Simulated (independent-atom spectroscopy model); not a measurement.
# X-ray reflectivity of Sn / Nb₂O₅ / MgO

Calculated: specular X-ray reflectivity by Parratt recursion with Névot-Croce roughness and Henke factors; no beam divergence or background; θ is the grazing angle of incidence, not 2θ. Photon energy 17479.3 eV; layers from the top.

| layer | density (g/cm³) | thickness (nm) | roughness of its top (nm) |
| --- | --- | --- | --- |
| Sn | 6.47 | 35.8 | 0.61 |
| Nb₂O₅ | 4.45 | 43.8 | 0.94 |
| MgO | 3.58 | substrate | 0.82 |

```tsv
θ (°)	log₁₀ R
0.06	-0.01
0.07	-0.01
0.08	-0.02
0.09	-0.02
0.1	-0.02
0.11	-0.03
0.12	-0.03
0.13	-0.04
0.14	-0.05
0.15	-0.10
0.16	-0.41
0.17	-0.75
0.18	-0.85
0.19	-1.43
0.2	-1.30
0.21	-1.31
0.22	-1.51
0.23	-2.02
0.24	-1.78
0.25	-1.77
0.26	-1.86
0.27	-2.30
0.28	-2.29
0.29	-2.21
0.3	-2.15
0.31	-2.36
0.32	-2.69
0.33	-2.66
0.34	-2.58
0.35	-2.50
0.36	-2.75
0.37	-2.95
0.38	-3.04
0.39	-2.90
0.4	-2.84
0.41	-3.04
0.42	-3.18
0.43	-3.38
0.44	-3.21
0.45	-3.16
0.46	-3.28
0.47	-3.40
0.48	-3.65
0.49	-3.53
0.5	-3.48
0.51	-3.52
0.52	-3.61
0.53	-3.87
0.54	-3.83
0.55	-3.80
0.56	-3.77
0.57	-3.82
0.58	-4.06
0.59	-4.09
0.6	-4.10
0.61	-4.04
0.62	-4.05
0.63	-4.24
0.64	-4.31
0.65	-4.39
```

The reflectivity stays below one half from 0.16° on. Away from its ends the grid shows 9 minima deeper than 0.02 in log₁₀ R, and log₁₀ R is -4.4 at 0.65°. Above the critical angle this step would barely resolve the fastest fringes.
